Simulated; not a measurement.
A comparison from first-principles data. At an interface, oxygen moves towards the element that binds it most strongly. Formation energy per oxygen atom ranks the binary oxides, and the reference for it cancels in every difference.

α-quartz SiO2 serves as the reference. Reaction per O atom: the row's oxide plus the reference's other element gives the reference oxide plus the row's element.

Levels of theory: ΔH_f: r²SCAN, 0 K, against the elements in the same set-up, no fitted corrections; the partner's electronegativity: pymatgen's element table.

Hypothetical: SnO (P4₂/mmc, tP4), a PtS-type cell. Real SnO has the litharge structure (P4/nmm), which lies well lower in energy and binds oxygen more strongly than this row shows, so the row's energies don't hold for real SnO, and its place in the order may not either. Runs started from generated or typed cells of the structure named: ZrO2; α-Ga2O3; La2O3; SnO2. No claim is made that these are known or stable phases: SiO2 (I-42d, tI12). Over 15 meV/atom above the lowest phase of their formula at hand: ZrO2 (27 meV/atom, r²SCAN), α-Ga2O3 (18 meV/atom, r²SCAN). Known as high-temperature phases, here as static cells: ZrO2. Spin–orbit coupling is left out unless named. ΔH_f counts from the lowest computed solid of each element, oxygen or nitrogen as a molecular crystal: Ga (Cmce), In (I4/mmm), La (P6_3/mmc), O (C2/m, antiferromagnetic), Si (Fd-3m), Sn (Fd-3m), Zr (P6_3/mmc).

```
crystal                   ΔH_f (eV/atom)  atoms per O  electronegativity of the partner (Pauling)
------------------------  --------------  -----------  ------------------------------------------
α-quartz SiO2, reference          −2.994        1.500                                        1.90
ZrO2 (P4₂/nmc)                    −3.692        1.500                                        1.33
α-Ga2O3                           −2.045        1.667                                        1.81
SnO (P4₂/mmc, tP4)                −1.003        2.000                                        1.96
La2O3 (P-3m1)                     −3.658        1.667                                        1.10
In2O3 (bixbyite)                  −1.826        1.667                                        1.78
SnO2 (rutile)                     −1.842        1.500                                        1.96
SiO2 (I-42d, tI12)                −2.989        1.500                                        1.90
```

Model: energy per O = ΔH_f × atoms per O; reaction energy = reference − row (positive: the row is not reduced).

**Question.** Compute energy per O and reaction energy for In2O3, showing the steps.

**Answer.** 
energy per O: −1.826 × 1.667 = −3.044 eV; reaction energy: (−4.491) − (−3.044) = −1.45 eV.

**Question.** Put the candidates in order of reaction energy, most stable first.

**Answer.** The same steps for every row:

| crystal | energy per O (eV) | reaction energy (eV) |
|---|---|---|
| α-quartz SiO2, reference | −4.491 | 0.00 |
| ZrO2 (P4₂/nmc) | −5.538 | 1.05 |
| α-Ga2O3 | −3.409 | −1.08 |
| SnO (P4₂/mmc, tP4) | −2.006 | −2.49 |
| La2O3 (P-3m1) | −6.098 | 1.61 |
| In2O3 (bixbyite) | −3.044 | −1.45 |
| SnO2 (rutile) | −2.763 | −1.73 |
| SiO2 (I-42d, tI12) | −4.484 | −0.01 |

By reaction energy (most stable first): La2O3 (1.61 ± 0.071), ZrO2 (1.05 ± 0.065), α-quartz SiO2 (0.00 ± 0.065) ≈ SiO2 (I-42d, tI12) (−0.01 ± 0.065), α-Ga2O3 (−1.08 ± 0.071), In2O3 (−1.45 ± 0.071), SnO2 (−1.73 ± 0.065), SnO (P4₂/mmc, tP4) (−2.49 ± 0.084). The ± follows from allowances picked for this note (ΔH_f 0.04 eV/atom, 0.025 eV on the figure itself), carried to first order and added in quadrature, each row's own inputs moving alone; ≈ joins neighbours closer than their two ± added in quadrature. 2 of the 7 others clearly beat the reference on this figure.

**Question.** How does energy per O go with the partner's electronegativity in this set, and what is the usual reason?

**Answer.** Energy per O rises with the partner's electronegativity in these rows (rank correlation 0.77 over 8 rows). The usual reason: electropositive partners give up charge most readily and bind oxygen hardest.

Not reduced by the reference's element: ZrO2, La2O3 (the elements of such rows can in turn scavenge oxygen from α-quartz SiO2). Reduced: α-Ga2O3, SnO (P4₂/mmc, tP4), In2O3, SnO2.

Lower oxides of the row's element, ternary and intermetallic products and entropy are ignored and can undo a positive result. Uncorrected formation energies carry the functional's error for the molecule, which cancels in the reaction energy. Phases over 50 meV/atom above the lowest one at hand were not drawn (by r²SCAN where it compared them, else by the largest value; a layered or molecular lowest phase counts only with a dispersion term); other phases could lie lower still. The rows are a sample and no shortlist: familiar crystals first, some related and some not, whatever their agreement with measurement; tables with many equal figures were not kept. Limits of the draw: ΔH_f under −0.1 eV/atom; for ΔH_f, runs without a dispersion term, no Mn, and elements whose lowest cell is their usual one. As a rule kept out of such tables: 4f compounds, open-shell compounds run without a Hubbard term, cells found unstable in the tests at hand, cells close to a higher symmetry, and runs set to a pressure or over 12 % in volume from the crystal's fullest run.
